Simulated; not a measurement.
Given:

HfS$_{2}$:
```cif
data_HfS2
_chemical_formula_sum 'Hf1 S2'
_space_group_name_H-M_alt 'P-3m1'
_space_group_IT_number 164
_space_group_name_Hall '-P 3 2"'
_cell_length_a 3.60602
_cell_length_b 3.60602
_cell_length_c 5.76772
_cell_angle_alpha 90.000
_cell_angle_beta 90.000
_cell_angle_gamma 120.000
loop_
_atom_site_label
_atom_site_type_symbol
_atom_site_symmetry_multiplicity
_atom_site_Wyckoff_symbol
_atom_site_fract_x
_atom_site_fract_y
_atom_site_fract_z
_atom_site_occupancy
Hf1 Hf 1 a 0.00000 0.00000 0.00000 1
S1 S 2 d 0.33333 0.66667 0.25246 1
```

This is the PBE+D3(BJ)-relaxed structure.

Problem. All from the unnamed program at the PBE+D3(BJ) level (PAW), unless another level is named. Give the static dielectric constant ε0 (ions relaxed, cell fixed).

Solution. 42.5 (xx = yy), 6.48 (zz).

Problem. What about the electronic dielectric constant ε∞ (DFPT)?

Solution. 10.7 (xx = yy), 5.79 (zz).

Problem. Predict the Born charges (a third of the trace).

Solution. Hf +5.13, S -2.57 e.

Problem. What about the Bader charges?

Solution. Hf +2.12, S -1.06 e.

The cell was relaxed with PBE+D3(BJ) under the symmetry of its start; phonons on a q-mesh show no instability. No spin polarisation was allowed. Scalar-relativistic: spin–orbit coupling is off unless named, which matters more the heavier the elements.

Potentials: the later of the program's two PAW sets.
